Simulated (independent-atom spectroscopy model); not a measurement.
Simulated ion backscattering from a thin film (Rutherford cross sections with L'Ecuyer screening, mean atomic weights, no energy loss or resonances); ideal resolution, and atoms about as light as the ion give no peak. Conditions: 2 MeV ⁴He ions, scattering angle 170°.

Q: Which composition gives this spectrum?

| energy (keV) | relative intensity |
| --- | --- |
| 1568 | 80.3 |
| 1786 | 100.0 |

In this model the signal per atom, relative to the largest, is 0.268 for the peak at 1568, 1.00 for the peak at 1786.

A. CeZn₃
B. CeZn
C. Ce₂Zn₁₇
D. CeZn₅

A: A. Assignments: 1568 Zn, 1786 Ce. Intensity over signal per atom gives Zn 80.3/0.268 ≈ 300, Ce 100.0/1.00 ≈ 100, in the ratio 3 : 1.
